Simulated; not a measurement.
Method: DFT PBE, scalar-relativistic, plane waves, PAW. All cells share a 420 eV cutoff and Γ-centred k meshes spaced at most about 0.3 Å⁻¹ (about 0.25 or finer for metals, 2π included). Collinear spin in cells that started with moments and kept them past the coarse steps, no spin elsewhere.

All energies are static (0 K, no zero-point motion). Lower structures may exist.

Task: Order these relaxed structures of FeB2 by energy, lowest first, with the energy over the lowest of them.
1. Space group Cmcm (No. 63), orthorhombic, a = 2.906 Å, b = 6.535 Å, c = 5.239 Å. Fe is surrounded by 8 B at 2.01–2.19 Å; B has 3 B at 1.67–1.76 Å and 4 Fe at 2.01–2.19 Å.
2. Space group P6/mmm (No. 191), hexagonal, a = 3.028 Å, c = 2.737 Å. Fe has 12 B at 2.22 Å; B is surrounded by 3 B at 1.75 Å and 6 Fe at 2.22 Å.
3. Space group P4/mmm (No. 123), tetragonal, a = 3.255 Å, c = 2.392 Å. Fe is surrounded by 8 B at 2.02 Å and 2 Fe at 2.39 Å; around B lie 4 Fe at 2.02 Å and 6 B at 2.30–2.39 Å.

Result: 1 (0 meV/atom), 2 (120 meV/atom), 3 (366 meV/atom). Forms: 1 Cmcm, no spin; 2 AlB2 type, P6/mmm, moments up to 0.7 μB; 3 P4/mmm, no spin. Counting B atoms around Fe (those within 1.25 times the shortest such distance or 1.15 times the sum of covalent radii): cell 1 has Fe 8; cell 2 has Fe 12; cell 3 has Fe 8. Cell 1 holds B–B nets (shortest 1.67 Å); cell 2 holds B–B nets (shortest 1.75 Å) (bonds between like non-metal atoms; other contacts aren't counted).

The magnetic state reached may not be the lowest. The P6/mmm cell at 7.2 Å³/atom was relaxed from a cell as deposited in COD. Trial moments died out on the coarse mesh in Cmcm and P4/mmm; another magnetic start might hold. Cells relaxed within their symmetry can be saddle points; a later kick test found a lower structure for FeB2 P4/mmm. Some structure types and database cells were kept out of the candidates from the start, so a known form may be missing.

Wall-clock times with 3 to 6 atoms in the input, where recorded: PBE single point (3 runs), 3 to 15 s each; PBE cell relaxation (3 runs), 35 s to 3.3 min each. They ran on one thread of Arm Neoverse V2. Launch command: `dft run input.yaml --threads 1 --pin off --max-ram 2560MiB --backend cpu --events-out ev --progress --plain --runs-dir out`. Each time covers all that its run computed. The hosts were shared with other jobs. The program was a development build.
